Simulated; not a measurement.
# A Si vacancy next to Ga started on a Si site in diamond Si, 63 atoms, charge +1

Theory: DFT, PBEsol, PAW, plane waves.

Command:

```sh
dft run in.yaml --threads 4 --pin off --max-ram 42750MiB --runs-dir r --events-out ev --progress --plain --backend cuda --devices 0, --max-vram 37GiB
```

The input less its lattice and atoms:

```yaml
crystal:
  symmetry: { detect: false }
kpoints:
  mp_grid: { grid: [1, 1, 1], shift: [0.25, 0.25, 0.25] }
hamiltonian:
  xc: pbesol
total_charge: 1
scf:
  occupations: { method: fermi_dirac, width: 0.01 }
relax:
  f_tol: 0.03
  max_steps: 80
  escape_saddle: false
  adjacent_minimum: "off"
output:
  forces: true
  eigenvalues: true
  populations: true
  charged_corrections: { epsilon: 11.7 }
```

Start:

```xyz
63
Lattice="10.8656 0.0000 0.0000 0.0000 10.8656 0.0000 0.0000 0.0000 10.8656" Properties=species:S:1:pos:R:3 pbc="T T T"
Si    0.0081    0.0394   10.8400
Si   10.8426   10.8411    5.4655
Si   10.8534    5.4300   10.8542
Si    0.0170    5.4326    5.4502
Si    5.4878    0.0099   10.8534
Si    5.4117   10.8511    5.4407
Si    5.4208    5.4501   10.8435
Si    1.3785    1.3433    1.3777
Si    1.3453    1.3292    6.7960
Si    1.3446    6.7596    1.3298
Si    1.3717    6.8012    6.8269
Si    6.7858    1.3670    1.3526
Si    6.7974    1.3362    6.7549
Si    6.7934    6.7666    1.3815
Si    2.6937    2.7244    0.0148
Si    2.7316    2.7856    5.4364
Si    2.7142    8.1591    0.0152
Si    2.7443    8.1538    5.4608
Si    8.1694    2.7514    0.0174
Si    8.1217    2.7026    5.4112
Si    8.1264    8.1431   10.8615
Si    8.1557    8.1383    5.4339
Si    4.0780    4.1017    1.3543
Si    4.0725    4.0638    6.7668
Si    4.0758    9.4649    1.3920
Si    4.0514    9.5006    6.7868
Si    9.5380    4.1093    1.3786
Si    9.5487    4.0754    6.7967
Si    9.5171    9.5145    1.3600
Si    9.5056    9.5190    6.7644
Si    2.7179    0.0159    2.7230
Si    2.7080   10.8231    8.1264
Si    2.7088    5.4431    2.7262
Si    2.6842    5.4435    8.1530
Si    8.1250   10.8459    2.7219
Si    8.1572   10.8352    8.1517
Si    8.1394    5.4297    2.7152
Si    8.1561    5.4439    8.1445
Si    4.0813    1.3660    4.0574
Si    4.0598    1.3826    9.5283
Si    4.0852    6.7798    4.0332
Si    4.0624    6.7979    9.4765
Si    9.5011    1.3348    4.0925
Si    9.5042    1.3621    9.5181
Si    9.5029    6.8226    4.0882
Si    9.4977    6.7673    9.5015
Si    0.0317    2.6838    2.6871
Si   10.8306    2.7215    8.1621
Si   10.8365    8.1121    2.7164
Si   10.8510    8.1299    8.1597
Si    5.4177    2.7245    2.6891
Si    5.4136    2.7345    8.1388
Si    5.4298    8.1608    2.6873
Si    5.4161    8.1553    8.1264
Si    1.3591    4.0855    4.0360
Si    1.3801    4.0783    9.4906
Si    1.3562    9.4999    4.1019
Si    1.3343    9.4758    9.5226
Si    6.7973    4.0688    4.0637
Si    6.8292    4.0225    9.4822
Si    6.7884    9.5523    4.1084
Si    6.7849    9.5402    9.5167
Ga    6.8028    6.8028    6.7887
```

Steps:

| step | energy less the first (eV) | largest force component (eV/Å) |
| --- | --- | --- |
| start | 0.000 | 1.085 |
| 1 | -0.686 | 0.344 |
| 2 | -0.737 | 0.156 |
| 3 | -0.755 | 0.007 |

A structure on the way, about -0.74 eV from the start:

```xyz
63
Lattice="10.8656 0.0000 0.0000 0.0000 10.8656 0.0000 0.0000 0.0000 10.8656" Properties=species:S:1:pos:R:3 pbc="T T T"
Si   10.8573   10.8536   10.8543
Si    0.0016   10.8625    5.4372
Si   10.8647    5.4432   10.8632
Si   10.8591    5.4301    5.4283
Si    5.4349   10.8654    0.0026
Si    5.4326   10.8652    5.4261
Si    5.4270    5.4336   10.8629
Si    1.3487    1.3510    1.3496
Si    1.3705    1.3701    6.7846
Si    1.3692    6.7899    1.3710
Si    1.3381    6.7925    6.7869
Si    6.7861    1.3709    1.3703
Si    6.7932    1.3398    6.7972
Si    6.7939    6.7929    1.3371
Si    2.7203    2.7237    0.0016
Si    2.7323    2.7373    5.4298
Si    2.6979    8.1378    0.0055
Si    2.7439    8.1175    5.4497
Si    8.1379    2.6958    0.0019
Si    8.1195    2.7442    5.4588
Si    8.1442    8.1427   10.8426
Si    8.1461    8.1465    5.3421
Si    4.0804    4.0772    1.3585
Si    4.1226    4.1241    6.7353
Si    4.0520    9.4963    1.3631
Si    4.0554    9.5304    6.7958
Si    9.4903    4.0502    1.3608
Si    9.5271    4.0582    6.7956
Si    9.4980    9.4961    1.3402
Si    9.4912    9.4943    6.7715
Si    2.7214    0.0001    2.7240
Si    2.6933    0.0107    8.1419
Si    2.7414    5.4292    2.7348
Si    2.7500    5.4610    8.1158
Si    8.1431    0.0048    2.6934
Si    8.1388   10.8409    8.1439
Si    8.1198    5.4544    2.7447
Si    8.1423    5.3404    8.1460
Si    4.0741    1.3631    4.0808
Si    4.0520    1.3631    9.4941
Si    4.1244    6.7327    4.1259
Si    4.0571    6.7996    9.5298
Si    9.4900    1.3633    4.0519
Si    9.4958    1.3440    9.4938
Si    9.5306    6.7919    4.0539
Si    9.4944    6.7726    9.4913
Si   10.8633    2.7228    2.7222
Si    0.0089    2.6980    8.1362
Si    0.0054    8.1431    2.6960
Si   10.8432    8.1432    8.1361
Si    5.4291    2.7412    2.7446
Si    5.4555    2.7426    8.1233
Si    5.4580    8.1167    2.7475
Si    5.3467    8.1465    8.1481
Si    1.3569    4.0802    4.0776
Si    1.3631    4.0566    9.4900
Si    1.3655    9.4895    4.0495
Si    1.3462    9.4951    9.4928
Si    6.7297    4.1263    4.1277
Si    6.7898    4.0602    9.5350
Si    6.7993    9.5282    4.0527
Si    6.7666    9.4904    9.4969
Ga    6.9210    6.9208    6.9205
```

End:

```xyz
63
Lattice="10.8656 0.0000 0.0000 0.0000 10.8656 0.0000 0.0000 0.0000 10.8656" Properties=species:S:1:pos:R:3 pbc="T T T"
Si   10.8596   10.8604   10.8592
Si    0.0016    0.0022    5.4408
Si    0.0015    5.4418    0.0015
Si   10.8644    5.4293    5.4284
Si    5.4410    0.0022    0.0017
Si    5.4282   10.8652    5.4284
Si    5.4280    5.4296   10.8643
Si    1.3505    1.3511    1.3504
Si    1.3699    1.3706    6.7868
Si    1.3697    6.7877    1.3700
Si    1.3454    6.7916    6.7910
Si    6.7869    1.3711    1.3699
Si    6.7912    1.3458    6.7909
Si    6.7909    6.7919    1.3454
Si    2.7151    2.7161   10.8630
Si    2.7334    2.7344    5.4187
Si    2.6972    8.1434    0.0047
Si    2.7425    8.1202    5.4514
Si    8.1432    2.6982    0.0046
Si    8.1194    2.7432    5.4511
Si    8.1422    8.1429   10.8448
Si    8.1621    8.1629    5.3441
Si    4.0730    4.0735    1.3535
Si    4.1059    4.1060    6.7317
Si    4.0559    9.4927    1.3628
Si    4.0547    9.5311    6.7911
Si    9.4917    4.0572    1.3633
Si    9.5302    4.0555    6.7913
Si    9.4994    9.5001    1.3431
Si    9.4986    9.4993    6.7732
Si    2.7153   10.8636    2.7151
Si    2.6974    0.0053    8.1430
Si    2.7336    5.4198    2.7333
Si    2.7425    5.4518    8.1192
Si    8.1430    0.0056    2.6972
Si    8.1424   10.8453    8.1424
Si    8.1192    5.4521    2.7425
Si    8.1622    5.3452    8.1621
Si    4.0729    1.3544    4.0727
Si    4.0560    1.3639    9.4922
Si    4.1059    6.7327    4.1053
Si    4.0546    6.7923    9.5298
Si    9.4920    1.3639    4.0563
Si    9.4994    1.3441    9.4991
Si    9.5302    6.7920    4.0545
Si    9.4986    6.7743    9.4986
Si   10.8630    2.7161    2.7150
Si    0.0050    2.6984    8.1432
Si    0.0047    8.1438    2.6974
Si   10.8448    8.1428    8.1421
Si    5.4193    2.7348    2.7339
Si    5.4514    2.7427    8.1198
Si    5.4510    8.1207    2.7418
Si    5.3443    8.1632    8.1619
Si    1.3535    4.0739    4.0727
Si    1.3632    4.0571    9.4920
Si    1.3633    9.4927    4.0561
Si    1.3433    9.4998    9.4992
Si    6.7303    4.1081    4.1073
Si    6.7912    4.0558    9.5304
Si    6.7911    9.5311    4.0547
Si    6.7736    9.4995    9.4988
Ga    6.9363    6.9372    6.9364
```

The calculation finished and met its thresholds.

Time: 9.4 s of wall time on one NVIDIA H100 with 4 processor threads, on a host shared with other runs; peak host memory 1.5 GiB.

(1) How much energy did the relaxation gain, and which atom moved most?

Answers

(1) 0.76 eV in 3 steps, from a start with small random displacements; atom 63 (Ga) moved 0.24 Å, the median atom 0.04 Å (drift of the whole cell removed).
